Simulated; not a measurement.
## Te2Pd: computed property card

Te2Pd:
```xyz
3
Lattice="4.1035 0.0000 0.0000 -2.0518 3.5538 0.0000 0.0000 0.0000 5.2022" Properties=species:S:1:pos:R:3 pbc="T T T"
Te     0.0000     2.3692     1.3667
Te     2.0518     1.1846     3.8355
Pd     0.0000     0.0000     0.0000
```

Space group P-3m1 (No. 164); conventional cell a = b = 4.104 Å, c = 5.202 Å, α = β = 90.00°, γ = 120.00°.

Method: plane-wave PAW PBE. The cell and atoms are relaxed at this level. Other levels are named where they apply.

Cell and energy:

```json
{
 "volume_per_atom": "25.29 Å³",
 "density": "7.92 g/cm³",
 "Formation energy from the elements (no fitted shifts)": "-0.33 eV/atom"
}
```

Electronic structure:

```json
{
 "electronic_character": "metallic (no gap)",
 "Density of states at the Fermi level": "0.48 states/eV per atom (mean over ±0.08 eV)"
}
```

The first step of the workflow began from a Materials Project structure, measured or hypothetical; the Crystallography Open Database files this formula in space group No. 164, but the cells were not matched. Whether it is the stable phase at ambient conditions was not checked. Symmetry was held in the PBE relaxation; whether a distortion lowers the energy is not shown. The run is not spin-polarised. The references are the lowest solids computed at this level, not always the standard phases. Spin–orbit coupling is left out wherever it is not named.

Potentials: the earlier of the program's two PAW sets.
